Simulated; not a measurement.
Structures of BiB: which is lowest?

Plane-wave DFT with scalar-relativistic PAW potentials, cutoff 420 eV, Γ-centred meshes chosen by cell and gap, Gaussian smearing with energies taken to zero width. Every cell was relaxed (cell and atoms) in a run of its own, within the symmetry of its start. Functional: PBE.

Relaxed structures (starts from databases or built by putting these elements on another compound's sites):
A. Cmcm, 4 atoms in the computed cell, a = 3.657 Å, b = 13.888 Å, c = 3.199 Å; sites (symmetry × multiplicity) B m2m × 4, Bi m2m × 4; start: built
B. P6_3mc, 4 atoms in the computed cell, a = 3.889 Å, c = 6.407 Å; sites (symmetry × multiplicity) B 3m. × 2, Bi 3m. × 2; start: built

Problem. Rank them by energy. Could pressure change the order?

Solution.
```tsv
structure	group	E − E(lowest) (meV/atom)	V (Å³/atom)	gap on mesh (eV)
A	Cmcm	0.0	20.31	0.00
B	P6_3mc	344	20.98	0.03
```

A is lowest, 344 meV/atom under B. The lowest is also the densest of these, so pressure wouldn't bring one of the others in at first order. Other structures may lie lower than all of these, and vibrations aren't counted.

Spin-orbit coupling is left out, which matters for the bands of heavy elements. For Tl, Pb and Bi spin-orbit coupling shifts energies too.

Timing: of two timed runs behind this (PBE cell relaxation; inputs of 4 atoms), the shorter needed 69 s of wall time and the longer 5.6 min, on one thread of Arm Neoverse V1 or Arm Neoverse V2. Launch command: `dft run input.yaml --threads 1 --pin off --max-ram 2560MiB --backend cpu --events-out ev --progress --plain --runs-dir out`. The hosts were shared, and the program was a development build.
